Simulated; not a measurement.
## Data sheet: HfC (DFT)

HfC:
```
HfC
1.0
    3.20108     0.00000     0.00000
   -1.60054     2.77221     0.00000
    0.00000     0.00000     2.88826
Hf C
1 1
Direct
  0.00000   0.00000   0.00000
  0.33333   0.66667   0.50000
```

Space group P-6m2 (No. 187); conventional cell a = 3.2011 Å, b = 3.2011 Å, c = 2.8883 Å, α = 90.00°, β = 90.00°, γ = 120.00°.

Method: plane-wave PAW PBEsol. Geometry: relaxed at this level of theory. Other levels are named where they apply.

### Cell and energy

Volume per atom: 12.82 Å³
Density: 12.34 g/cm³
Formation energy from the elements (no fitted shifts): -0.21 eV/atom

### Electronic structure

- Electronic character = metallic (no gap)
- Density of states at the Fermi level = 0.05 states/eV per atom (mean over ±0.08 eV)
- Gap with spin–orbit coupling = none (metallic)

### Mechanics

* **Bulk modulus (Birch–Murnaghan fit)**: 210 GPa
* **Pressure derivative B′**: 3.8

### Phonons

- Highest zone-centre frequency = 369 cm⁻¹
- Zone-centre stability = no imaginary mode at Γ

The start of the workflow was typed in or built on a structure type; neither database checked (COD, Materials Project) lists it. It is not the phase usual at ambient conditions (space group No. 225). The PBEsol relaxation kept the symmetry of its start. The run is not spin-polarised. As this level gives no gap, phonon frequencies hold no LO–TO term and depend on the k-mesh and smearing (Fermi–Dirac, 0.1 eV here). The references are the lowest solids computed at this level, not always the standard phases. Spin–orbit coupling is left out wherever it is not named.

Potentials: the earlier of the program's two PAW sets. The files were generated under PBE; for other functionals the program regenerates the frozen cores, and for LDA and PBEsol the local potential too.
